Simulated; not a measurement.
ScPd₃N:
```yaml
crystal:
  lattice:
    - [4.20336, 0.00000, 0.00000]
    - [0.00000, 4.20336, 0.00000]
    - [0.00000, 0.00000, 4.20336]
  atoms:
    - { symbol: Sc, position: [0.00000, 0.00000, 0.00000] }
    - { symbol: Pd, position: [0.00000, 0.50000, 0.50000] }
    - { symbol: Pd, position: [0.50000, 0.00000, 0.50000] }
    - { symbol: Pd, position: [0.50000, 0.50000, 0.00000] }
    - { symbol: N, position: [0.50000, 0.50000, 0.50000] }
```

Relaxed with PBE. Special points in fractions of this cell's reciprocal vectors: Γ (0.000, 0.000, 0.000); X (0.000, 0.500, 0.000); M (0.500, 0.500, 0.000); R (0.500, 0.500, 0.500).

**Question.** List the band energies nearest the Fermi level at these points for PBE (plane waves, PAW).

**Answer.** In eV from the Fermi level; about four levels below and three above (degenerate sets whole), none deeper than 8.9 eV; points with the same levels are listed once.

```json
[
 {"k": "Γ", "below": "-1.36 -1.24 -1.24 -1.24", "above": "1.30 1.33 1.33"},
 {"k": "X", "below": "-2.10 -1.24 -1.01 -1.01", "above": "0.68 0.68 0.99"},
 {"k": "M", "below": "-1.51 -0.37 -0.37 -0.26", "above": "0.30 0.90 0.90"},
 {"k": "R", "below": "-1.42 -1.42 -1.42 -0.08 -0.08 -0.08", "above": "0.17 0.17 0.17"}
]
```

Space group Pm-3m (anti-perovskite). The start of the workflow was typed in or built on a structure type; neither database checked (COD, Materials Project) lists it. Its standing as an ambient phase is unchecked. Symmetry was held in the PBE relaxation; its stability against distortions is not shown here. No spin polarisation was allowed. Spin–orbit coupling is left out wherever it is not named.

Potentials: the earlier of the program's two PAW sets.
